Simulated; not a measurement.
A geometry of LiNbO₃ away from equilibrium: the start of the relaxation of a generated cell, LiNbO3 placed in the R-3c-perovskite structure type. These are PBEsol (plane waves to 420 eV, PAW, scalar-relativistic) values and carry that method's errors. Γ-centred k-mesh 5×5×5 on the run's cell (coarser than for final values), Fermi–Dirac smearing 0.05 eV.

```xyz
10
Lattice="2.7031 1.5606 4.4035 -2.7031 1.5606 4.4035 0.0000 -3.1213 4.4035" Properties=species:S:1:pos:R:3:forces:R:3 pbc="T T T" free_energy=-12770.871 pressure_GPa=17.5
Li     0.0000     0.0000     3.3026    0.0000    0.0000    0.0000
Li     0.0000     0.0000     9.9079    0.0000    0.0000    0.0000
Nb     0.0000     0.0000     0.0000    0.0000    0.0000    0.0000
Nb     0.0000     0.0000     6.6053    0.0000    0.0000    0.0000
O      0.1357     1.5606     7.7062    0.4727    0.0000    0.0000
O     -1.4194    -0.6628     7.7062   -0.2363    0.4093    0.0000
O      1.2837    -0.8978     7.7062   -0.2363   -0.4093    0.0000
O     -0.1357    -1.5606     5.5044   -0.4727    0.0000    0.0000
O      1.4194     0.6628     5.5044    0.2363   -0.4093    0.0000
O     -1.2837     0.8978     5.5044    0.2363    0.4093    0.0000
```

Positions in Å, forces in eV/Å, free energy of the cell in eV (comparable only within this code, potentials and settings). Largest force: 0.47 eV/Å, on O5, O6, O7, O8, O9, O10 (atoms numbered as listed); the geometry lies 0.17 eV/atom above the end of its relaxation.

No spin polarisation in the result.

The run could not lose the symmetry of its start: the end is stationary, and may be a saddle point rather than a minimum.

This is a high-temperature form of LiNbO3; at low temperature it distorts.
